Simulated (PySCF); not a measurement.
A molecule has these computed properties:

```
Item                                                                                         Result
-----------------------------------------------------------------------------------------  --------
highest occupied level (PBE/def2-TZVP, PySCF; gas phase, geometry PBE0-D3(BJ)/def2-SVP)    -5.89 eV
orbital gap (PBE/def2-TZVP, PySCF; gas phase, geometry PBE0-D3(BJ)/def2-SVP)                5.42 eV
highest occupied level (ωB97X/def2-TZVP, PySCF; gas phase, geometry PBE0-D3(BJ)/def2-SVP)  -9.54 eV
dipole moment (PBE/def2-TZVP, PySCF; gas phase, geometry PBE0-D3(BJ)/def2-SVP)               2.33 D
dipole moment (ωB97X/def2-TZVP, PySCF; gas phase, geometry PBE0-D3(BJ)/def2-SVP)             2.62 D
orbital gap (ωB97X/def2-TZVP, PySCF; gas phase, geometry PBE0-D3(BJ)/def2-SVP)             12.36 eV
```

Problem. Identify it.
(A) C3H3NO3S (SMILES N#C/C=C/S(=O)(=O)O)
(B) HF5OW (SMILES [OH][W]([F])([F])([F])([F])[F])
(C) C4H3F3O (SMILES FC1=CCC(F)(F)O1)
(D) H3F3HfO2 (SMILES [OH][Hf](<-[OH2])([F])([F])[F])

Solution. C, C4H3F3O (SMILES FC1=CCC(F)(F)O1). The others differ: H3F3HfO2 (SMILES [OH][Hf](<-[OH2])([F])([F])[F]) has highest occupied level -7.62 eV (PBE/def2-TZVP, PySCF; gas phase, geometry B3LYP-D3(BJ)/def2-SVP) and highest occupied level -11.92 eV (ωB97X/def2-TZVP, PySCF; gas phase, geometry B3LYP-D3(BJ)/def2-SVP); HF5OW (SMILES [OH][W]([F])([F])([F])([F])[F]) has highest occupied level -9.52 eV (PBE/def2-TZVP, PySCF; gas phase, geometry B3LYP-D3(BJ)/def2-SVP) and highest occupied level -13.98 eV (ωB97X/def2-TZVP, PySCF; gas phase, geometry B3LYP-D3(BJ)/def2-SVP); C3H3NO3S (SMILES N#C/C=C/S(=O)(=O)O) has highest occupied level -7.85 eV (PBE/def2-TZVP, PySCF) and orbital gap 4.07 eV (PBE/def2-TZVP, PySCF).
